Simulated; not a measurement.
A bilayer cut from bulk MoSe2 (2H-MoS2 type, space group P6_3/mmc), in the bulk's stacking and in-plane cell, with 15 Å of vacuum. The upper layer (atoms 4 to 6) slides over the lower.

```yaml
crystal:
  lattice:
    - [3.30541, 0.00000, 0.00000]
    - [1.65270, 2.86257, 0.00000]
    - [0.00000, 0.00000, 24.86258]
  atoms:
    - { symbol: Se, position: [0.33333, 0.33333, 0.30144] }
    - { symbol: Mo, position: [0.66667, 0.66667, 0.36805] }
    - { symbol: Se, position: [0.33333, 0.33333, 0.43473] }
    - { symbol: Se, position: [0.66667, 0.66667, 0.56527] }
    - { symbol: Mo, position: [0.33333, 0.33333, 0.63195] }
    - { symbol: Se, position: [0.66667, 0.66667, 0.69856] }
```

In-plane vectors a = (3.305, 0.000) Å, b = (1.653, 2.863) Å, area 9.46 Å². The shift is s times the vector a + b (length 5.725 Å), so s = 1 restores the start. Atoms relax along the normal only. γ = [E(shift) − E(0)] / area.

These are r2SCAN+rVV10 (plane waves to 500 eV, PAW, scalar-relativistic) values and carry that method's errors. k mesh 11×11×1 (Γ-centred), Fermi-Dirac smearing 0.05 eV. E is the zero-smearing estimate. MoSe2 is run without spin polarisation. MoSe2 was relaxed with its symmetry unable to fall. γ is measured from zero shift.

```
s      γ (mJ/m²)
-----  ---------
0.000          0
0.083         18
0.167         39
0.250         41
0.333         34
0.417         51
0.500         88
0.583        117
0.667        128
0.750        117
0.833         82
0.917         28
```

### Question
Does γ have a local minimum between the ends of the line, and at which s?

### Answer
s = 0.333.

### Question
Which barrier is met on the easier way from s = 0 (or 1) to s = 0.333?

### Answer
41 mJ/m².

### Question
By a periodic cubic spline through the points, what shear stress does the steepest rise of γ from s = 0 correspond to?

### Answer
0.57 GPa. A slope of 1 mJ/m² per Å is 0.01 GPa.

(The slope of γ gives the shear force per area between the displaced halves; near zero shift its curvature is an elastic stiffness.)
